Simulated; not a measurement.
Given:

PbF2:
```cif
data_F2Pb
_chemical_formula_sum 'Pb1 F2'
_space_group_name_H-M_alt 'P 1'
_space_group_IT_number 1
_cell_length_a 4.10927
_cell_length_b 4.10927
_cell_length_c 4.10927
_cell_angle_alpha 60.000
_cell_angle_beta 60.000
_cell_angle_gamma 60.000
loop_
_space_group_symop_operation_xyz
  'x, y, z'
loop_
_atom_site_label
_atom_site_type_symbol
_atom_site_fract_x
_atom_site_fract_y
_atom_site_fract_z
_atom_site_occupancy
Pb1 Pb 0.00000 0.00000 0.00000 1
F1 F 0.25000 0.25000 0.25000 1
F2 F 0.75000 0.75000 0.75000 1
```

This is the LDA-relaxed structure.

Question: All from DFT-LDA with PAW potentials, unless another level is named. Predict the Born charges (a third of the trace).

Answer: Pb +3.25, F -1.62 e.

Question: Next, the static dielectric constant ε0 (ions relaxed, cell fixed)?

Answer: 24.1.

Question: Predict the electronic dielectric constant ε∞ (DFPT).

Answer: 3.46.

Space group Fm-3m (fluorite). Symmetry was held in the LDA relaxation; phonons on a q-mesh show no instability. Spin–orbit coupling is left out wherever it is not named.

Potentials: the later of the program's two PAW sets.
